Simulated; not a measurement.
# Which arrangement of a defect in rocksalt MgO is lowest?

Calculated with an electronic-structure code (density functional theory, PAW, plane waves); no spin–orbit coupling unless a column names it. Supercell O31Mg31, charge 0, a = 8.429 Å, b = 8.429 Å, c = 8.429 Å, α = 90.00°, β = 90.00°, γ = 90.00°, the single k point (¼, ¼, ¼) without its symmetry partners. All starts hold the same atoms, so total energies compare directly. Each was relaxed with PBEsol in a fixed cell; other functionals are single points on PBEsol atoms.

Starts (places in fractions of the cell):
- start 1: a Mg vacancy and an O vacancy, 2.11 Å apart on the ideal sites at (0.500, 0.500, 0.500; 0.250, 0.500, 0.500)
- start 2: a Mg vacancy and an O vacancy, 6.32 Å apart on the ideal sites at (0.500, 0.500, 0.500; 0.250, 0.000, 0.000)
- start 3: a Mg vacancy and an O vacancy, 4.71 Å apart on the ideal sites at (0.500, 0.500, 0.500; 0.250, 0.000, 0.500)
- start 4: a Mg vacancy and an O vacancy, 3.65 Å apart on the ideal sites at (0.500, 0.500, 0.500; 0.250, 0.250, 0.250)

Q: Which start is likely to end lowest, and by about how much?

A: PBEsol: start 1, by 0.60 eV over the next; r²SCAN: start 1, by 0.63 eV over the next; HSE06: start 1, by 0.63 eV over the next.

| start | PBEsol energy above the lowest (eV) | r²SCAN energy above the lowest (eV) | HSE06 energy above the lowest (eV) | moment (μB; PBEsol, HSE06) | nearest atoms at the end (Å) |
| --- | --- | --- | --- | --- | --- |
| start 1 | 0.00 | 0.00 | 0.00 | 0 (no spin) | O 2.16, O 2.22, O 2.22, O 2.22 |
| start 2 | 1.11 | 1.19 | 1.18 | 0 (no spin) | O 2.23, O 2.24, O 2.24, O 2.24 |
| start 3 | 0.60 | 0.63 | 0.63 | 0 (no spin) | O 2.22, O 2.23, O 2.23, O 2.25 |
| start 4 | 1.09 | 1.17 | 1.18 | 0 (no spin) | O 2.22, O 2.22, O 2.22, O 2.24 |

The functionals agree on the lowest. By HSE06 the Boltzmann weight of the second against the lowest is about 0.0007 at 1000 K, before site counts and vibrations. By HSE06, against the pair started farthest apart (start 2), the nearest (start 1) lies 1.18 eV lower; the far pair isn't yet free of its partner and images.

Nearest atoms count from the first placed atom, else from the first vacant site. Each end is a point of small forces, not tested as a minimum, and a lower structure may exist that no start reached.

Cost: 12 timed runs behind this (inputs of 62 atoms) took 3.7 to 28 s of wall time each (median 14 s), on one NVIDIA H100 GPU, with 4 threads of AMD EPYC 7R13. Of these: PBEsol relaxation (3 runs), 6 to 19 s each; r2SCAN single point (4 runs), 3.7 to 14 s each; HSE06 single point (4 runs), 13 to 28 s each. Launch command of the longest: `dft run in.yaml --threads 4 --pin off --max-ram 61750MiB --runs-dir r --events-out ev --progress --plain --backend cuda --devices 0, --max-vram 37GiB`. Each time covers all that its run computed. The hosts were shared, and the program was a development build.
